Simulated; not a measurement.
Rb2TeBr6 (space group I4/m)

```yaml
crystal:
  lattice:
    - [-3.74785, 3.74785, 5.49310]
    - [3.74785, -3.74785, 5.49310]
    - [3.74785, 3.74785, -5.49310]
  atoms:
    - { symbol: Rb, position: [0.75000, 0.25000, 0.50000] }
    - { symbol: Rb, position: [0.25000, 0.75000, 0.50000] }
    - { symbol: Te, position: [0.00000, 0.00000, 0.00000] }
    - { symbol: Br, position: [0.28877, 0.78359, 0.07236] }
    - { symbol: Br, position: [0.71123, 0.21641, 0.92764] }
    - { symbol: Br, position: [0.78359, 0.71123, 0.49482] }
    - { symbol: Br, position: [0.21641, 0.28877, 0.50518] }
    - { symbol: Br, position: [0.24670, 0.24670, 0.00000] }
    - { symbol: Br, position: [0.75330, 0.75330, 0.00000] }
```

E(V) scan at fixed shape, V₀ the volume above. The atoms relax within the cell's symmetry.

All values below come from PBEsol (plane waves to 420 eV, PAW, scalar-relativistic). k mesh 6×6×6 (Γ-centred), Fermi-Dirac smearing 0.05 eV. Stress and pressure are positive under compression. Rb2TeBr6 was relaxed with its symmetry unable to fall. Spin-orbit coupling is left out, though Te is heavy. This structure of Rb2TeBr6 comes from the Materials Project and wasn't matched to a measured cell, so whether it has been observed is unchecked.

At one point of the scan the stress tensor (GPa) is:

```
  -0.39     0.00     0.00
   0.00    -0.39     0.00
   0.00     0.00    -0.39
```

Which point is it?
A. V/V₀ = 1.080
B. V/V₀ = 1.040
C. V/V₀ = 1.120
D. V/V₀ = 1.160

B, V/V₀ = 1.040

(Under strain, the slope of the energy per volume gives the stress and its curvature an elastic modulus.)
